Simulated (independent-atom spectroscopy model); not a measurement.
Calculated for a thin film: kinematic factor at the mean atomic weight, Rutherford cross section in the laboratory frame with L'Ecuyer screening, area = atoms × cross section. Energy loss, isotope splitting and nuclear resonances are left out, resolution is ideal, and atoms about as light as the ion give no peak. Conditions: 2 MeV ⁷Li ions, scattering angle 165°.

**Question.** Which composition gives this spectrum?

```tsv
energy (keV)	relative intensity
909	7.0
1250	3.7
1747	100.0
```

In this model the signal per atom, relative to the largest, is 0.0418 for the peak at 909, 0.111 for the peak at 1250, 1.00 for the peak at 1747.

A. Tl₂Co₂Cl₃
B. Tl₃CoCl₅
C. TlCoCl₃
D. Tl₂Co₂Cl₅

**Answer.** B. Assignments: 909 Cl, 1250 Co, 1747 Tl. Intensity over signal per atom gives Cl 7.0/0.0418 ≈ 170, Co 3.7/0.111 ≈ 33, Tl 100.0/1.00 ≈ 100, in the ratio 5 : 1 : 3.
